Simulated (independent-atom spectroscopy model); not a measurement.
# Li₃SmBi₂: electron-excited X-ray lines

Material: Li₃SmBi₂, density 7.128 g/cm³ (from a cell in the Crystallography Open Database). Calculated thin-foil intensities (RBEB ionisation, xraylib yields and rates) for an ideal detector. Only a fixed set of main lines is modelled (Kα, Kβ; from Sc Lℓ, Lη, Lα, Lβ1-4,6,15, Lγ1-3; from Gd Mα and Mβ, which are rough), and Siegbahn partners within 80 eV are merged at their weighted mean. Lines under 0.5 % are left out.

Input settings:

```yaml
task: "edx"
elements: ["Li", "Sm", "Bi"]
counts: [3, 1, 2]
density: 7.128   # g/cm^3
beam_energy: 200.0   # keV
range_end: 10   # keV
```

Conditions: 200 keV beam, spectrum up to 10 keV.

| energy (keV) | assignment | relative intensity |
| --- | --- | --- |
| 2.422 | Bi Mα1,2 | 100.0 |
| 2.525 | Bi Mβ | 51.0 |
| 4.993 | Sm Lℓ | 1.2 |
| 5.633 | Sm Lα1,2 | 28.9 |
| 6.196 | Sm Lβ4 | 1.9 |
| 6.206 | Sm Lβ1 | 12.8 |
| 6.317 | Sm Lβ3 | 2.8 |
| 6.587 | Sm Lβ2,15 | 4.8 |
| 7.183 | Sm Lγ1 | 2.2 |
| 7.482 | Sm Lγ2,3 | 1.1 |
| 9.419 | Bi Lℓ | 3.2 |

Question: How do the shares of the listed intensity compare with the atomic fractions?

Answer: Bi: 73.5 % of the intensity, 33.3 % of the atoms; Sm: 26.5 % of the intensity, 16.7 % of the atoms. Ionisation cross sections and fluorescence yields differ from line to line. No peak is listed for Li (not excited, outside the range or under the cut).
